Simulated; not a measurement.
The following input was run with an electronic-structure code.

```yaml
crystal:
  lattice:
    - [-2.650182199, 7.9078770819, 4.0184787772]
    - [2.650182199, -7.9078770819, 4.0184787772]
    - [2.650182199, 7.9078770819, -4.0184787772]
  atoms:
    - { symbol: Rb, position: [0.2338995251, 0.9428081334, 0.2910913917] }
    - { symbol: Rb, position: [0.9230276824, 0.4230276824, 0.5] }
    - { symbol: Rb, position: [0.6517167417, 0.9428081334, 0.7089086083] }
    - { symbol: Ba, position: [0.3580270508, 0.3580270508, 0.0] }
basis:
  ecutwfc: 420
kpoints:
  mp_grid: { grid: [10, 10, 10] }
hamiltonian:
  xc: pbe
scf:
  occupations: { method: gaussian, width: 0.1 }
output:
  forces: true
  stress: true
  eigenvalues: true
```

Run as
```bash
dft run input.yaml --threads 1 --pin off --max-ram 1331MiB --backend cpu --events-out ev --progress --plain --runs-dir out
```

Computed with DFT PBE, scalar-relativistic, plane waves, PAW.

Abridged output:

```
Pseudopotentials: kind: paw
Pseudopotential: Rb, paw, valence charge 9, recommended cutoff 420 eV (normal)
Pseudopotential: Ba, paw, valence charge 10, recommended cutoff 420 eV (normal)
Functional definition: PBE
Crystal: 4 atoms, lattice volume = 336.866 Å³
Basis set: ecut = 420 eV, 6631 PW (Γ), FFT grids on a1+a2, a2+a3, a3, exchange–correlation on 108×72×128 points (8 copies of the dense FFT grid, shifted against one another)
Bands: 23, of which v1, the nominal top of the filled ones, is band 19 counted from 1 (18 counted from 0)
Symmetry: 4 space group operations
Space group: Imm2 (ITA 44), of the structure as read, at distance tolerance 7.0e-5 Å
k-points: 171 of 1000 (time reversal used)
Initial density: superposition of atomic densities (neutral atoms: chi_scale 0, normalization atom), corrected by the library's trained network
Initial wavefunctions: pseudopotential atomic-orbital guess
Functional: x = pbe(κ = 0.804, μ = 0.21951497), c = pbe(β = 0.06672455)
SCF iter   1: F=—  HF=-15750.805854 eV  |F-HF|=—  |Δ(HF+E_count)|=         —  Δρ=1.22e-3  dr2=2.04e-2  ethr=1.77e-3  ⟨swp⟩=8.3  Hψ=21167  notcnv=0
SCF iter   2: F=—  HF=-15750.807654 eV  |F-HF|=—  |Δ(HF+E_count)|=   1.80e-3  Δρ=7.99e-4  dr2=1.09e-2  ethr=5.52e-5  ⟨swp⟩=2.8  Hψ=8098  notcnv=0
SCF iter   3: F=—  HF=-15750.807017 eV  |F-HF|=—  |Δ(HF+E_count)|=   6.37e-4  Δρ=2.82e-4  dr2=1.33e-3  ethr=2.94e-5  ⟨swp⟩=2.0  Hψ=4360  notcnv=0
SCF iter   4: F=—  HF=-15750.806962 eV  |F-HF|=—  |Δ(HF+E_count)|=   5.55e-5  Δρ=1.61e-4  dr2=3.85e-4  ethr=3.60e-6  ⟨swp⟩=2.0  Hψ=4290  notcnv=0
SCF iter   5: F=—  HF=-15750.806922 eV  |F-HF|=—  |Δ(HF+E_count)|=   3.98e-5  Δρ=4.15e-5  dr2=2.85e-5  ethr=1.04e-6  ⟨swp⟩=2.0  Hψ=4405  notcnv=0
SCF iter   6: F=—  HF=-15750.807044 eV  |F-HF|=—  |Δ(HF+E_count)|=   1.22e-4  Δρ=1.37e-5  dr2=1.58e-6  ethr=7.71e-8  ⟨swp⟩=2.0  Hψ=4489  notcnv=0
SCF iter   7: F=—  HF=-15750.807044 eV  |F-HF|=—  |Δ(HF+E_count)|=   4.08e-7  Δρ=4.56e-6  dr2=2.37e-7  ethr=4.28e-9  ⟨swp⟩=3.0  Hψ=7437  notcnv=0
SCF iter   8: F=-15750.807044 eV  HF=-15750.807044 eV  |F-HF|=7.49e-9  |Δ(HF+E_count)|=   4.14e-8  Δρ=1.39e-6  dr2=2.69e-8  ethr=2.70e-10  ⟨swp⟩=7.8  Hψ=18831  notcnv=0
SCF 1 converged in 8 iterations: F = -15750.807044 eV  dr2 = 2.69e-8
SCF converged after 8 iterations
Free energy (F): -15750.807044 eV
Harris-Foulkes:  -15750.807044 eV  (|F-HF|=7.49e-9)
Internal energy: -15750.777470 eV  (E = F + TS)
E sigma→0 (E₀):  -15750.792257 eV
Entropy (-TS):   -0.029574 eV (-7.393 meV/atom)
Fermi energy:    2.634738 eV
--- Per-component energies (eV) ---
  E_band       = -456.897782
  E_kinetic    = 738.269451
  E_local      = -2578.735979  (includes V_loc(G=0)·N_el)
  E_nonlocal   = 578.019611
  E_hartree    = 745.294725
  E_xc         = -553.776807
  E_vxc        = -538.356933  (∫ρ·V_xc dr)
  E_paw        = -13079.877451  (= ΣΔE_a)
  E_vpaw       = -146.683002  (= ΣTr[D̂ρ^β])
  E_aug_tail   = -0.000004  (compensation charges beyond the density's cutoff)
  E_ewald      = -1599.971015
  E_smearing   = -0.029574  (= −TS)
--- Forces (eV/Å), atoms counted from 1 ---
  atom   1  Rb     0.00000000    -0.37059893     0.06549950
  atom   2  Rb     0.00000000     0.00000000    -0.29515171
  atom   3  Rb     0.00000000     0.37059893     0.06549950
  atom   4  Ba     0.00000000     0.00000000     0.16416226
--- Stress (GPa, compression-positive) ---
        0.215485       0.000000       0.000000
        0.000000       0.482571       0.000000
        0.000000       0.000000       0.056959
  P = ⅓ Tr σ = 0.2517 GPa (2.517 kbar)
--- Band table (eV; the first three rows and the last of 171) ---
  k-point 0: bands = ["-27.2353", "-26.0391", "-26.0362", "-25.9188", "-12.4188", "-12.4026", "-12.3068", "-10.1632", "-10.1440", "-10.1368", "-10.1357", "-10.1181", "-10.0958", "-10.0107", "-10.0079", "-10.0056", "0.4437", "2.3595", "2.7400", "2.9271", "3.3041", "3.5228", "3.7688"]
  k-point 1: bands = ["-27.2352", "-26.0389", "-26.0362", "-25.9187", "-12.4184", "-12.4021", "-12.3111", "-10.1613", "-10.1459", "-10.1371", "-10.1349", "-10.1219", "-10.0971", "-10.0137", "-10.0078", "-10.0056", "0.5245", "2.4228", "2.7846", "2.9676", "3.2844", "3.4697", "3.8000"]
  k-point 2: bands = ["-27.2349", "-26.0386", "-26.0362", "-25.9186", "-12.4174", "-12.4009", "-12.3221", "-10.1560", "-10.1511", "-10.1367", "-10.1363", "-10.1292", "-10.1010", "-10.0214", "-10.0076", "-10.0056", "0.7605", "2.5845", "2.9177", "3.0711", "3.2236", "3.3451", "3.6687"]
  k-point 170: bands = ["-27.2353", "-26.0392", "-26.0360", "-25.9188", "-12.4183", "-12.4026", "-12.3069", "-10.1647", "-10.1415", "-10.1406", "-10.1300", "-10.1205", "-10.0935", "-10.0106", "-10.0100", "-10.0080", "0.9792", "1.4493", "2.4337", "2.9118", "3.1627", "3.2589", "3.9214"]
```

The run converged.

Time: 3.3 min on 1 thread of Arm Neoverse N1, with other jobs on the host, peak memory 1.2 GiB.